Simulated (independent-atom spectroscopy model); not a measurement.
# X-ray reflectivity of V / Si

Simulated: specular X-ray reflectivity by Parratt recursion with Névot-Croce roughness and Henke factors; no beam divergence or background; θ is the grazing angle of incidence, not 2θ. Photon energy 8047.8 eV; layers from the top.

```
layer  density (g/cm³)  thickness (nm)  roughness of its top (nm)
    V             5.49            4.86                       0.58
   Si             2.33       substrate                       0.57
```

```
θ (°)  log₁₀ R
  0.1    -0.03
 0.15    -0.05
  0.2    -0.08
 0.25    -0.42
  0.3    -0.67
 0.35    -0.88
  0.4    -1.07
 0.45    -1.26
  0.5    -1.45
 0.55    -1.65
  0.6    -1.86
 0.65    -2.08
  0.7    -2.32
 0.75    -2.58
  0.8    -2.88
 0.85    -3.21
  0.9    -3.58
 0.95    -3.90
    1    -4.02
 1.05    -3.93
  1.1    -3.82
 1.15    -3.75
  1.2    -3.72
 1.25    -3.72
  1.3    -3.76
 1.35    -3.82
  1.4    -3.91
 1.45    -4.02
  1.5    -4.16
 1.55    -4.32
  1.6    -4.52
 1.65    -4.74
  1.7    -5.01
 1.75    -5.32
  1.8    -5.66
 1.85    -5.90
  1.9    -5.90
 1.95    -5.77
    2    -5.66
 2.05    -5.59
```

The reflectivity stays below one half from 0.25° on. Away from its ends the grid shows 2 minima deeper than 0.02 in log₁₀ R, and log₁₀ R is -5.6 at 2.05°.
